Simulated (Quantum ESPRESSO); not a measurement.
Quadrupole interaction in SrBr₂ (changed cell)

```
SrBr2
1.0
    7.10819     0.00000     0.00000
    0.00000     7.10819     0.00000
    0.00000     0.00000     4.67560
Sr Br
2 4
Direct
  0.00000   0.00000   0.00000
  0.50000   0.50000   0.50000
  0.30783   0.30783   0.00000
  0.69217   0.69217   0.00000
  0.19217   0.80783   0.50000
  0.80783   0.19217   0.50000
```
The cell was made here from a computed Materials Project entry: Br3 and its equivalents moved by 0.04 Å along (0.71, 0.71, 0.00), space group kept. The parent is SrBr2 in P4₂/mnm; whether this form has been observed was not checked. Stability against distortions was not tested.

Computed: field gradients by the PAW reconstruction of the field gradient on a scalar-relativistic PBE ground state (a modified build of Quantum ESPRESSO, JTH datasets), 20 Ha, k-mesh 3×3×5 through Γ.

```json
[
 {"site": "Sr (atoms 1, 2)", "site symmetry": "mmm", "Vzz (a.u.)": "-0.273", "η_Q": "0.03", "∣C_Q∣ (MHz)": "19.5 (⁸⁷Sr)"},
 {"site": "Br (atoms 3, 4, 5, 6)", "site symmetry": "m2m", "Vzz (a.u.)": "-0.935", "η_Q": "0.41", "∣C_Q∣ (MHz)": "68.8 (⁷⁹Br)"}
]
```

Quadrupole moments taken as inputs (sizes, barn, from the tables of PySCF and pymatgen): ⁸⁷Sr 0.305, ⁷⁹Br 0.313.

Principal values are ordered |Vxx| ≤ |Vyy| ≤ |Vzz|, η = (Vxx − Vyy)/Vzz, and C_Q = eQVzz/h is given by its size. Cores are frozen. Against all-electron runs on small test molecules, this scheme's |Vzz| missed by −5 % on Br. Sr had no test against all-electron runs.
